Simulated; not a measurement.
**BaSi6, relaxation**

input.yaml:

```yaml
crystal:
  lattice:
    - [5.058438, 0.0, 0.0]
    - [0.0, 5.058438, 0.0]
    - [0.0, 0.0, 5.058438]
  atoms:
    - { symbol: Ba, position: [0.0, 0.0, 0.0] }
    - { symbol: Si, position: [0.207, 0.5, 0.5] }
    - { symbol: Si, position: [0.5, 0.207, 0.5] }
    - { symbol: Si, position: [0.793, 0.5, 0.5] }
    - { symbol: Si, position: [0.5, 0.793, 0.5] }
    - { symbol: Si, position: [0.5, 0.5, 0.207] }
    - { symbol: Si, position: [0.5, 0.5, 0.793] }
  symmetry: { tolerance: 0.0003 }
kpoints:
  mp_grid: { grid: [7, 7, 7], shift: [0, 0, 0] }
magnetization:
  spin_polarized: false
scf:
  occupations: { method: fermi_dirac }
  lower_state_search: "off"
hamiltonian:
  pseudopotentials: { kind: paw }
  xc: r2scan
basis:
  ecutwfc: 500
  fft_grid_basis: typed
relax:
  max_steps: 60
output:
  forces: true
  stress: true
  eigenvalues: true
  bader: true
  populations: true
  elf: true
  write_potential: true
  volumetric_format: npy
  dos:
    e_range: [-12, 8]
    de: 0.05
    projected: { site_lists: { Ba: [Ba], Si: [Si] } }
checkpoint:
  read: saved_state
```

Launch command:

```bash
dft run input.yaml --threads 2 --pin off --max-ram 2560MiB --backend cpu --events-out ev --progress --plain --runs-dir out
```

Origin of the cell: a known structure type with other elements, at an estimated volume, so it need not be a known compound.

The smearing width isn't typed, so it takes its default of 0.1 eV.

The saved state is a converged single point of the same cell.

Steps:

| step | ΔF (meV/atom) | max force component (eV/Å) | SCF iterations | step was |
| --- | --- | --- | --- | --- |
| 1 | 0.0 | 7.310 | 6 | accepted |
| 2 | -205.8 | 0.531 | 5 | accepted |
| 3 | -206.9 | 0.008 | 4 | accepted |
| 4 | -206.9 | 0.008 | 3 | accepted |

The starting structure.

Space group Pm-3m (No. 221); the run's cell has a = 5.058 Å, b = 5.058 Å, c = 5.058 Å, α = 90.00°, β = 90.00°, γ = 90.00°. Shortest distances: Si–Si 2.09 Å.

After:

Space group Pm-3m (No. 221); the run's cell has a = 5.058 Å, b = 5.058 Å, c = 5.058 Å, α = 90.00°, β = 90.00°, γ = 90.00°. Shortest distances: Si–Si 1.96 Å.

```xyz
7
Lattice="5.0584 0.0000 0.0000 0.0000 5.0584 0.0000 0.0000 0.0000 5.0584" Properties=species:S:1:pos:R:3 pbc="T T T"
Ba    0.0000    0.0000    0.0000
Si    0.9809    2.5292    2.5292
Si    2.5292    0.9809    2.5292
Si    4.0776    2.5292    2.5292
Si    2.5292    4.0776    2.5292
Si    2.5292    2.5292    0.9809
Si    2.5292    2.5292    4.0776
```

- Free energy lowered by: 206.9 meV/atom
- Final pressure: 39.34 GPa
- Relaxation steps listed: 4

Caveats: the SCF threshold is looser than advised for a stress; the given cell is far from equilibrium, with atoms too close or a volume far off; the relaxation held the start's symmetry, so the end may be a saddle point.

The run took 95 s on 2 threads of Arm Neoverse V2, on a shared host, peak memory 0.72 GiB, from a saved density.
